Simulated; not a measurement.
A run. Input:

Input:
```yaml
crystal:
  lattice:
    - [0.0, 1.7800464947, 1.7800464947]
    - [1.7800464947, 0.0, 1.7800464947]
    - [1.7800464947, 1.7800464947, 0.0]
  atoms:
    - { symbol: Cu, position: [0.0, 0.0, 0.0] }
kpoints:
  mp_grid: { grid: [20, 20, 20] }
  band_path:
    path:
      - [[0.0, 0.0, 0.0], [0.5, 0.0, 0.5], [0.625, 0.25, 0.625]]  # Γ-X-U
      - [[0.375, 0.375, 0.75], [0.0, 0.0, 0.0], [0.5, 0.5, 0.5], [0.5, 0.25, 0.75], [0.5, 0.0, 0.5]]  # K-Γ-L-W-X
    npoints: 18
hamiltonian:
  xc: r2scan
  dispersion: d4
  pseudopotentials: { kind: paw }
scf:
  n_extra_bands: 8
  convergence: { dr2_threshold: 0.0000000001 }
  occupations: { method: gaussian, width: 0.1 }
checkpoint: { write: metal.run }
output:
  forces: true
  stress: true
  eigenvalues: true
  cutoff_correction: 700 eV
  dos:
    e_range: [-15.0, 12.0]
    de: 0.05
    nscf_kmesh: { grid: [30, 30, 30] }
    projected: { site_lists: { cell: [Cu] } }
```

Output (shortened):

```
Pseudopotential: Cu, paw, valence charge 19
Functional definition: r2SCAN
Crystal: 1 atoms, lattice volume = 11.280 Å³
Basis set: ecut = 500 eV, 283 PW (Γ), exchange–correlation on 80×80×80 points (64 copies of the dense FFT grid, shifted against one another)
Bands: 18, of which v1, the nominal top of the filled ones, is band 10 counted from 1 (9 counted from 0)
Symmetry: 48 space group operations
Space group: Fm-3m (ITA 225), of the structure as read, at distance tolerance 2.2e-5 Å
k-points: 256 of 8000
SCF iter   1: F=—  HF=-6631.457706 eV  |F-HF|=—  |Δ(HF+E_count)|=         —  Δρ=4.05e-2  dr2=1.01e-1  dr2_τ=7.21e-4  ethr=1.77e-3  ⟨swp⟩=5.1  Hψ=22948  notcnv=0  defer=88
preconditioner: auto → none
SCF iter   2: F=—  HF=-6631.467904 eV  |F-HF|=—  |Δ(HF+E_count)|=   1.02e-2  Δρ=3.84e-2  dr2=8.89e-2  dr2_τ=1.09e-3  ethr=5.31e-4  ⟨swp⟩=3.0  Hψ=9725  notcnv=0  defer=838
SCF iter   3: F=—  HF=-6631.439475 eV  |F-HF|=—  |Δ(HF+E_count)|=   2.84e-2  Δρ=5.55e-3  dr2=1.97e-3  dr2_τ=1.32e-5  ethr=4.68e-4  ⟨swp⟩=2.1  Hψ=6471  notcnv=0  defer=835
SCF iter   4: F=—  HF=-6631.439356 eV  |F-HF|=—  |Δ(HF+E_count)|=   1.19e-4  Δρ=2.60e-4  dr2=6.43e-6  dr2_τ=5.05e-7  ethr=1.04e-5  ⟨swp⟩=1.0  Hψ=4890  notcnv=0  defer=835
SCF iter   5: F=—  HF=-6631.439367 eV  |F-HF|=—  |Δ(HF+E_count)|=   1.10e-5  Δρ=1.47e-4  dr2=1.08e-6  dr2_τ=2.49e-8  ethr=3.38e-8  ⟨swp⟩=2.1  Hψ=5023  notcnv=0  defer=835
SCF iter   6: F=—  HF=-6631.439361 eV  |F-HF|=—  |Δ(HF+E_count)|=   6.31e-6  Δρ=4.85e-5  dr2=1.67e-7  dr2_τ=1.64e-9  ethr=5.69e-9  ⟨swp⟩=2.3  Hψ=6205  notcnv=0  defer=835
SCF iter   7: F=—  HF=-6631.439361 eV  |F-HF|=—  |Δ(HF+E_count)|=   3.81e-8  Δρ=5.50e-6  dr2=2.10e-9  dr2_τ=2.53e-11  ethr=8.78e-10  ⟨swp⟩=2.0  Hψ=5016  notcnv=0  defer=835
SCF iter   8: F=-6631.439361 eV  HF=-6631.439361 eV  |F-HF|=9.09e-13  |Δ(HF+E_count)|=  2.25e-10  Δρ=3.60e-7  dr2=1.12e-11  dr2_τ=4.56e-13  ethr=1.00e-12  ⟨swp⟩=7.4  Hψ=21649  notcnv=0
SCF 1 converged in 8 iterations: F = -6631.439361 eV  dr2 = 1.12e-11
NSCF: frozen V_eff on 110 k-points
NSCF: frozen V_eff on 752 k-points
SCF converged after 8 iterations
Free energy (F): -6631.439361 eV
Harris-Foulkes:  -6631.439361 eV  (|F-HF|=9.09e-13)
Internal energy: -6631.438152 eV  (E = F + TS)
E sigma→0 (E₀):  -6631.438757 eV
Entropy (-TS):   -0.001209 eV (-1.209 meV/atom)
Estimated correction to a cutoff of 700 eV: -0.000780 eV
Fermi energy:    17.541555 eV
--- Per-component energies (eV) ---
  E_band       = -369.605984
  E_kinetic    = 300.216765
  E_local      = -3975.949519  (includes V_loc(G=0)·N_el)
  E_nonlocal   = 395.233556
  E_hartree    = 1758.877977
  E_xc         = -84.070411
  E_vxc        = -125.085698  (∫ρ·V_xc dr)
  E_paw        = -1677.949893  (= ΣΔE_a)
  E_vpaw       = -490.787054  (= ΣTr[D̂ρ^β])
  E_aug_tail   = 0.000153  (compensation charges beyond the density's cutoff)
  E_vtau       = 9.009591  (kinetic-family band-sum trace: ∫τ·v_τ [+ j·A + Jᵃ·Aᵃ] dr)
  E_ewald      = -3347.294621
  E_disp       = -0.201050  (pairwise vdW)
  E_core_change = -0.301108  (= ΣΔE_core)
  E_smearing   = -0.001209  (= −TS)
  E_closure    = 0.000000  (closes the sum)
  Σ components = -6631.439361   (vs F -6631.439361, Δ=0.00e0)
  [band-id]    e_kinetic+e_local+e_nonlocal+2·e_hartree+e_vxc+e_vpaw+e_augmentation_tail+e_vtau = -369.606253   (vs E_band -369.605984, Δ=-2.69e-4)
--- Forces (eV/Å), atoms counted from 1 ---
  atom   1  Cu     0.00000000     0.00000000     0.00000000
  max |Σ_I F_I| component: 0.0 eV/Å
--- Stress (GPa, compression-positive) ---
       -0.001040       0.000000       0.000000
        0.000000      -0.001040       0.000000
        0.000000       0.000000      -0.001040
  P = ⅓ Tr σ = -0.0010 GPa (-0.010 kbar)
--- Band table (eV; the first three rows and the last of 256) ---
  k-point 0: bands = ["-98.9878", "-54.7372", "-54.7372", "-54.7372", "7.4682", "14.3108", "14.3108", "14.3108", "15.1941", "15.1941", "41.3335", "44.5388", "44.5388", "44.5388", "47.0900", "47.0900", "47.0900", "51.0381"]
  k-point 1: bands = ["-98.9874", "-54.7404", "-54.7376", "-54.7376", "7.5664", "14.2885", "14.3300", "14.3300", "15.1863", "15.1863", "40.8712", "43.1710", "44.2074", "44.2074", "47.5582", "47.5582", "48.3527", "51.5613"]
  k-point 2: bands = ["-98.9862", "-54.7498", "-54.7390", "-54.7390", "7.8584", "14.2268", "14.3812", "14.3812", "15.1688", "15.1688", "38.9042", "42.3110", "43.5742", "43.5742", "48.5675", "48.5675", "48.9790", "53.2946"]
  k-point 255: bands = ["-98.9648", "-54.8247", "-54.8247", "-54.7879", "13.0253", "13.7228", "13.7228", "15.1463", "16.0000", "24.1920", "24.1920", "26.3644", "27.3330", "47.5816", "47.5816", "48.9671", "54.0370", "67.6451"]
```

Cost: around 15 core-seconds (rough) on shared cores.

The cell was relaxed with r²SCAN+D4 under the symmetry of its start. The run is not spin-polarised. The pairwise dispersion correction was not fitted to metals.

Potentials: the later of the program's two PAW sets.

The program is a plane-wave DFT code.
